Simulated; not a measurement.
P3N5:
```
P3N5
1.0
    4.10054     2.95254     0.00000
   -4.10054     2.95254     0.00000
   -4.00445     0.00000     8.34882
P N
6 10
Cartesian
 -3.00334   3.05495   6.26162
 -1.00111   2.85013   2.08721
  0.87642   1.20490   0.45988
 -4.88087   4.70018   7.88894
 -2.87865   1.20490   3.71453
 -1.12580   4.70018   4.63429
 -1.59066   3.80754   0.83518
 -2.41379   2.09754   7.51364
 -0.41156   3.80754   3.33923
 -3.59289   2.09754   5.00959
 -1.69017   3.76927   5.77036
 -2.31428   2.13581   2.57846
 -4.31650   3.76927   6.75287
  0.31205   2.13581   1.59595
  0.00000   0.00000   0.00000
 -2.00222   0.00000   4.17441
```

Relaxed with PBE. Special points in fractions of this cell's reciprocal vectors: Γ (0.000, 0.000, 0.000); C (0.409, 0.409, 0.000); C2 (-0.409, 0.591, 0.000); Y2 (-0.500, 0.500, 0.000); M2 (-0.500, 0.500, 0.500); D (-0.348, 0.652, 0.500); D2 (0.348, 0.348, 0.500); A (0.000, 0.000, 0.500); L2 (0.000, 0.500, 0.500); V2 (0.000, 0.500, 0.000).

Problem. List the band energies nearest the valence-band maximum at these points for DFT-PBE with PAW potentials.

Solution. In eV from the valence-band maximum; about four levels below and three above (degenerate sets whole), none deeper than 8.9 eV; points with the same levels are listed once.

```csv
k,below,above
Γ,-1.16 -0.81 -0.36 0.00,4.25 4.43 5.08
C,-1.17 -1.07 -0.96 -0.51,4.11 4.36 4.82
Y2,-1.04 -1.03 -0.79 -0.74,3.98 4.37 4.61
M2,-1.00 -1.00 -0.74 -0.74,4.23 4.23 4.85 4.85
D,-1.04 -1.04 -0.79 -0.79,4.16 4.16 4.89 4.89
A,-0.87 -0.87 -0.30 -0.30,4.26 4.26 5.13 5.13
L2,-1.41 -0.95 -0.79 -0.43,3.61 4.69 5.21
V2,-1.35 -1.09 -0.71 -0.25,3.56 4.42 5.16
```

Space group C2/c. The workflow started from a Materials Project entry (that database holds measured and hypothetical structures alike); the Crystallography Open Database copy checked does not list it. Whether it is the stable phase at ambient conditions was not checked. The cell was relaxed with PBE under the symmetry of its start; whether a distortion lowers the energy is not shown.

Potentials: the earlier of the program's two PAW sets.
